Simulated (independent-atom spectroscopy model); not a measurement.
Electron backscattering and penetration of Ba₂Nd₂Ti₂Cu₂O₁₁

Material: Ba₂Nd₂Ti₂Cu₂O₁₁, density 6.425 g/cm³ (from a DFT-relaxed cell). Monte Carlo simulation with 6000 electron tracks, free-atom Dirac elastic cross sections and the Joy-Luo stopping power; no straggling, secondaries or channelling.

Beam tilt 30° from the normal.

| beam (keV) | backscatter coefficient | mean exit energy / beam energy | depth holding 99 % of tracks (nm) | median deposition depth (nm) | radius holding 90 % of exits (nm) |
| --- | --- | --- | --- | --- | --- |
| 3 | 0.35 | 0.70 | 73 | 21 | 37 |
| 5 | 0.37 | 0.72 | 150 | 45 | 80 |
| 15 | 0.38 | 0.73 | 870 | 260 | 490 |

Run: 0.80 s of CPU time on 1 thread of Intel(R) Xeon(R) Processor @ 2.60GHz (shared host), peak memory 0.87 GiB.
